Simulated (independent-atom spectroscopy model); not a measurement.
## X-ray reflectivity of Bi₂Se₃ / GaN

Model calculation of the specular X-ray reflectivity by Parratt recursion with Névot-Croce roughness and Henke factors; no beam divergence or background; θ is the grazing angle of incidence, not 2θ. Photon energy 8047.8 eV; layers from the top.

```
 layer  density (g/cm³)  thickness (nm)  roughness of its top (nm)
Bi₂Se₃              6.7            6.06                       0.38
   GaN             6.15       substrate                       0.99
```

| θ (°) | log₁₀ R |
| --- | --- |
| 0.1 | -0.02 |
| 0.15 | -0.04 |
| 0.2 | -0.05 |
| 0.25 | -0.07 |
| 0.3 | -0.12 |
| 0.35 | -0.65 |
| 0.4 | -1.18 |
| 0.45 | -1.48 |
| 0.5 | -1.70 |
| 0.55 | -1.89 |
| 0.6 | -2.07 |
| 0.65 | -2.23 |
| 0.7 | -2.39 |
| 0.75 | -2.55 |
| 0.8 | -2.70 |
| 0.85 | -2.85 |
| 0.9 | -2.98 |
| 0.95 | -3.10 |
| 1 | -3.21 |
| 1.05 | -3.30 |
| 1.1 | -3.39 |
| 1.15 | -3.48 |
| 1.2 | -3.56 |
| 1.25 | -3.64 |
| 1.3 | -3.73 |
| 1.35 | -3.81 |
| 1.4 | -3.90 |
| 1.45 | -3.98 |
| 1.5 | -4.07 |
| 1.55 | -4.15 |
| 1.6 | -4.23 |
| 1.65 | -4.30 |
| 1.7 | -4.38 |
| 1.75 | -4.45 |
| 1.8 | -4.52 |
| 1.85 | -4.59 |
| 1.9 | -4.66 |
| 1.95 | -4.73 |
| 2 | -4.80 |
| 2.05 | -4.87 |
| 2.1 | -4.94 |
| 2.15 | -5.01 |
| 2.2 | -5.08 |
| 2.25 | -5.14 |
| 2.3 | -5.21 |
| 2.35 | -5.28 |
| 2.4 | -5.35 |
| 2.45 | -5.41 |
| 2.5 | -5.48 |
| 2.55 | -5.55 |
| 2.6 | -5.61 |
| 2.65 | -5.68 |
| 2.7 | -5.75 |
| 2.75 | -5.81 |
| 2.8 | -5.88 |
| 2.85 | -5.95 |
| 2.9 | -6.01 |
| 2.95 | -6.08 |
| 3 | -6.15 |
| 3.05 | -6.21 |

The reflectivity stays below one half from 0.35° on. Away from its ends the grid shows no minima deeper than 0.02 in log₁₀ R, and log₁₀ R is -6.2 at 3.05°.
